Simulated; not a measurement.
**BiTe under strain: Field gradients at the nuclei**

The cell is a COD entry, relaxed with PBE at fixed cell and then changed (z compressed by 3 %, ions relaxed).

```yaml
crystal:
  lattice:
    - [0.00000, 3.23500, 3.13795]
    - [3.23500, 0.00000, 3.13795]
    - [3.23500, 3.23500, 0.00000]
  atoms:
    - { symbol: Bi, position: [0.00000, 0.00000, 0.00000] }
    - { symbol: Te, position: [0.50000, 0.50000, 0.50000] }
```

Atoms are numbered from 1 in the order listed; like atoms form one site, named after its first atom.

The numbers come from a DFT calculation (PBE, plane waves and PAW, scalar-relativistic, 420 eV cutoff, Γ-centred 13×13×13 k-points, Fermi–Dirac smearing 0.05 eV).

C_Q = eQV_zz/h, which is 24.18 MHz for Q = 1 b and V_zz = 10²¹ V/m²; η = (V_xx − V_yy)/V_zz. ν_Q = 3|C_Q|/[2I(2I − 1)].

209Bi: I = 9/2, Q = -516.0 mb. Quadrupole moments are those of Pyykkö's year-2017 table.

(1) Give the quadrupolar parameters of the distinct sites.

## Answers

(1) 

```json
{"site": "Bi", "atoms (order as listed)": "1", "first shell": "6 Te at 3.14–3.24 Å", "C_Q (MHz)": "-83.9", "η": "0.00", "ν_Q (MHz)": "3.50"}
```

An axis of threefold or higher order runs through Bi, so V_zz lies along it and η is zero.

Te has no stable isotope with a ground-state quadrupole moment in the table, so these sites are left out.

With no gap above 0.1 eV, as in a metal, the gradients can converge slowly in k. Spin–orbit coupling is left out, which by the program's warning shifts gradients at and beside heavy atoms such as Bi by some per cent, and by up to a factor of two. Newer work puts Q(²⁰⁹Bi) near −420 mb, which would lower these couplings by about a fifth.

The relaxation (1 step) took 15 s of wall time (15 s of CPU time) and 0.61 GiB at its peak, on 1 thread of Intel Xeon Platinum 8488C (Sapphire Rapids) (x86_64; 16 cores open to the job, memory cap 3.0 GiB, no GPU), a shared host with a load of 0.3 a core.
